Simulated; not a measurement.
Mg2Ge (anti-fluorite, Fm-3m) under volume change, r²SCAN (plane waves, PAW), scaled uniformly.

```tsv
V (Å³/atom)	E − E(relaxed) (meV/atom)	P (GPa)	gap on the k-mesh (eV)
19.573	35.4	6.35	0.36
20.218	14.9	3.90	0.39
20.863	3.5	1.80	0.41
21.509	0.0	-0.01	0.44
22.154	3.2	-1.56	0.46
22.799	12.3	-2.89	0.48
23.444	26.3	-4.04	0.50
```

Q: What does a third-order Birch–Murnaghan fit give for V₀, B₀ and B′?

A: V₀ = 21.51 Å³/atom, B₀ = 55.7 GPa, B′ = 4.0.

Q: How does the gap respond to pressure near equilibrium?

A: dE_g/d ln V ≈ 0.8 eV, so dE_g/dP = −(dE_g/d ln V)/B₀ ≈ -14 meV/GPa (for the gap sampled on this mesh).

The cell was relaxed with r²SCAN under the symmetry of its start; of distortions, only those at the zone centre were tested. Spin–orbit coupling is left out wherever it is not named.

Potentials: the later of the program's two PAW sets.
